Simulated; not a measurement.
A starting guess for TaSi:

```xyz
2
Lattice="3.1330 0.0000 0.0000 0.0000 3.1330 0.0000 0.0000 0.0000 3.1330" Properties=species:S:1:pos:R:3 pbc="T T T"
Ta     0.0000     0.0000     0.0000
Si     1.5665     1.5665     1.5665
```

Question: What pressure does the unnamed program at the PBE level (PAW) find here?

Answer: 3.3 GPa.

Question: Cell and atoms are relaxed under the start's symmetry. What changes?

Answer: The volume grows by 1.8 % and the energy changes by -3 meV/atom; space group Pm-3m. Structure at the end of this first relaxation, on a coarse k-mesh:
```xyz
2
Lattice="3.1516 0.0000 0.0000 0.0000 3.1516 0.0000 0.0000 0.0000 3.1516" Properties=species:S:1:pos:R:3 pbc="T T T"
Ta     0.0000     0.0000     0.0000
Si     1.5758     1.5758     1.5758
```

The cell is a constructed one: a structure type filled with these elements; neither database checked (COD, Materials Project) lists it. Its standing as an ambient phase is unchecked. The PBE relaxation kept the symmetry of its start; whether a distortion lowers the energy is not shown. No spin polarisation was allowed. Scalar-relativistic: spin–orbit coupling is off unless named, which matters more the heavier the elements.

Potentials: the later of the program's two PAW sets.
